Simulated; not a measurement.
The elements of this relaxed trial crystal are hidden behind letters.

```
lattice vectors (Å)
   3.9456    0.0000    0.0000
   0.0000    3.9456    0.0000
   0.0000    0.0000    3.9456
fractional positions
X 0.5000 0.5000 0.5000
Z 0.0000 0.0000 0.0000
```

These are results of DFT PBE, scalar-relativistic, plane waves, PAW, not measurements. Plane waves to 420 eV, a 14×14×14 mesh through Γ for the 2-atom cell and 0.10 eV Gaussian smearing; no spin polarisation.

| Property | Result |
| --- | --- |
| Space group | Pm-3m (No. 221) |
| Conventional cell | a = 3.946 Å |
| Volume per atom | 30.71 Å³ |
| Density | 3.10 g/cm³ |
| Energy over the elements | −0.09 eV/atom |
| Gap on the 14×14×14 mesh of the 2-atom cell | 0 eV (a metal) |

Energies are uncorrected and count from the elements' standard states at the same level.

Question: X is an s-block element of period 5 and Z is a p-block element of period 3. Which elements are they?

Answer: X = Sr, Z = Al, so the formula is SrAl, here in the caesium chloride type. Density times volume gives a mean mass of 3.10 × 30.71/1.6605 = 57.3 u per atom, and this set has 57.3 u. Among the elements that the hints allow, noble gases aside, only these give it. Around Sr lie 8 Al at 3.42 Å and 6 Sr at 3.95 Å; Al is surrounded by 8 Sr at 3.42 Å and 6 Al at 3.95 Å.

A structure relaxed within its symmetry needn't be a true minimum.

Wall-clock times with 2 atoms in the input, where recorded: PBE single point, 1.4 s; PBE cell relaxation (2 runs), 19 to 52 s each. They ran on one thread of AMD EPYC 7B13 (Zen 3). Launch command: `dft run input.yaml --threads 1 --pin off --max-ram 2560MiB --backend cpu --events-out ev --progress --plain --runs-dir out`. The times give a sense of scale, and aren't a controlled comparison. The hosts were shared, and the program was a development build.
